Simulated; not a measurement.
Ca₂NF: what symmetry allows forces and stress to be

```
Ca N F
1.0
     1.82927    1.05613    5.92322
    -1.82927    1.05613    5.92322
     0.00000   -2.11226    5.92322
Ca N F
2 1 1
Direct
  0.24434 0.24434 0.24434
  0.73093 0.73093 0.73093
  0.02142 0.02142 0.02142
  0.50331 0.50331 0.50331
```

These are results of DFT PBEsol, scalar-relativistic, plane waves, PAW, not measurements.

Settings: cutoff 420 eV, Γ-centred mesh 9×9×9 on the computed 4-atom cell, Gaussian smearing of 0.02 eV; no spin polarisation.

This distorted cell has space group R3m, with 6 operations.

Problem. Without a calculation: in which directions can each atom feel a force?

Solution. A force must be left unchanged by every operation that keeps its atom in place, so it lies in the space that those operations leave fixed. Atoms that the group maps onto each other feel forces of one size.
```tsv
atom	site symmetry	operations at the site	equivalent to atom	allowed force (Cartesian)
Ca1	3m	6	1	along (0.00, 0.00, 1.00)
Ca2	3m	6	2	along (0.00, 0.00, 1.00)
N3	3m	6	3	along (0.00, 0.00, 1.00)
F4	3m	6	4	along (0.00, 0.00, 1.00)
```

That leaves 4 independent force components of 12, tied by 1 condition that the forces sum to zero, so 3 remain. A relaxation in this cell that keeps the symmetry moves the atoms in these directions alone.

Problem. And the stress tensor?

Solution. It must be invariant under the point group, which leaves 2 independent components: yz, xz, xy vanish; xx = yy.

Problem. Do the computed values obey this?

Solution. Yes. Forces (eV/Å):
```
Ca1  0.000  0.000  1.619
Ca2  0.000  0.000  0.575
N3   0.000  0.000 -2.963
F4   0.000  0.000  0.768
```

Stress (GPa, compression positive, xx yy zz yz xz xy): -1.74 -1.74 -9.79 0.00 0.00 0.00. The program imposes the same operations on density, forces and stress, so this confirms the analysis and is no independent test of the calculation.

Timing: the PBEsol single point behind this (4 atoms in its input) took 7.2 s (wall time) on one thread (processor not recorded). The command was `dft run input.yaml --threads 1 --pin off --max-ram 1331MiB --backend cpu --events-out ev --progress --plain --runs-dir out`. The program was a development build.
